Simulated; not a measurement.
## CsH6 and its competing phases

Theory: DFT PBE, scalar-relativistic, plane waves, PAW. Settings: cutoff 420 eV, Γ-centred meshes spaced at most about 0.3 Å⁻¹, and about 0.25 Å⁻¹ or finer for metals (2π included), Gaussian smearing. No spin polarisation.

Formation energies are uncorrected and refer to the elements' standard structures at the same level (H₂ as a molecule).

These are static total energies at zero pressure. No dispersion correction is applied, so the spacing and binding between layers, chains or molecules are poorly described (CsH6 Im-3m). With hydrogen, zero-point motion can shift formation energies by some tens of meV/atom.

The competitors are the elements and 1 reference phase of this chemical system (from databases or known types: CsH), relaxed at the same level; other known phases may be missing.

The candidate was reached from: ReF6 type (I4/mmm), changed on relaxing.

Space group Im-3m (No. 229). a = 8.490 Å, b = 8.490 Å, c = 8.490 Å, α = 90.00°, β = 90.00°, γ = 90.00°
```json
{"atom": "Cs", "site": "2a", "symmetry": "m-3m", "x": "0.0000", "y": "0.0000", "z": "0.0000"}
{"atom": "H", "site": "12e", "symmetry": "4m.m", "x": "0.0000", "y": "0.0000", "z": "0.5445"}
```

The lowest competing mixture at this composition:

```
 phase      space group         source  share of atoms  ΔE_f (eV/atom)
H₂ gas                -        element          0.7143           0.000
   CsH  Fm-3m (No. 225)  textbook type          0.2857          -0.161
```

Question: What are the hull's energy here, the candidate's formation energy and its margin?

Answer: The hull lies at -0.046 eV/atom, the weighted sum of the last column. The candidate has 0.090 eV/atom, which is 136 meV/atom above it. The candidate matches no cell in the subsets of the Crystallography Open Database and the Materials Project at hand. At finite temperature the entropy of the gas favours decomposition further. It holds H–H pairs as short as in free H₂ molecules (shortest 0.76 Å).
